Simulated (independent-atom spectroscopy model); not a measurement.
Simulated ion backscattering from a thin film (Rutherford cross sections with L'Ecuyer screening, mean atomic weights, no energy loss or resonances); ideal resolution, and atoms about as light as the ion give no peak. Conditions: 2 MeV ⁴He ions, scattering angle 120°.

Problem. Which composition gives this spectrum?

| energy (keV) | relative intensity |
| --- | --- |
| 1631 | 32.6 |
| 1801 | 53.7 |
| 1860 | 100.0 |

In this model the signal per atom, relative to the largest, is 0.163 for the peak at 1631, 0.537 for the peak at 1801, 1.00 for the peak at 1860.

A. HoInCo₂
B. Ho₈In₃Co
C. Ho₆InCo₂
D. Ho₂In₈Co

Solution. A. Assignments: 1631 Co, 1801 In, 1860 Ho. Intensity over signal per atom gives Co 32.6/0.163 ≈ 200, In 53.7/0.537 ≈ 100, Ho 100.0/1.00 ≈ 100, in the ratio 2 : 1 : 1.
